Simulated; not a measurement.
YbSn:
```
YbSn
1.0
    3.44942     0.00000     0.00000
    0.00000     3.44942     0.00000
    0.00000     0.00000     4.43460
Sn Yb
1 1
Direct
  0.00000   0.00000   0.00000
  0.50000   0.50000   0.50000
```

Relaxed with r²SCAN. Special points in fractions of this cell's reciprocal vectors: Γ (0.000, 0.000, 0.000); X (0.000, 0.500, 0.000); M (0.500, 0.500, 0.000); Z (0.000, 0.000, 0.500); R (0.000, 0.500, 0.500); A (0.500, 0.500, 0.500).

List the band energies nearest the Fermi level at these points for r²SCAN (plane waves, PAW).

In eV from the Fermi level; about four levels below and three above (degenerate sets whole), none deeper than 8.9 eV; points with the same levels are listed once.

```
k                          below           above
-  -----------------------------  --------------
Γ        -0.46 -0.46 -0.41 -0.08  0.83 3.58 3.58
X        -0.44 -0.44 -0.38 -0.38  1.37 2.60 4.65
M        -0.42 -0.37 -0.35 -0.35  0.59 2.00 2.00
Z        -0.47 -0.41 -0.40 -0.40  1.12 2.00 2.00
R  -0.48 -0.47 -0.43 -0.38 -0.38  4.00 4.57 4.85
A  -0.46 -0.46 -0.42 -0.41 -0.33  3.43 4.09 4.09
```

Space group P4/mmm (L1₀ or tetragonal B2). The workflow started from an entry of the Crystallography Open Database (COD). Its standing as an ambient phase is unchecked. The cell was relaxed with r²SCAN under the symmetry of its start; whether a distortion lowers the energy is not shown. The workflow began spin-polarised and lost its moments. The 4f shell is in the valence and nearly full (divalent Yb), so no local moment is expected. No Hubbard U is applied. Scalar-relativistic: spin–orbit coupling is off unless named, which matters more the heavier the elements.

Potentials: the later of the program's two PAW sets.
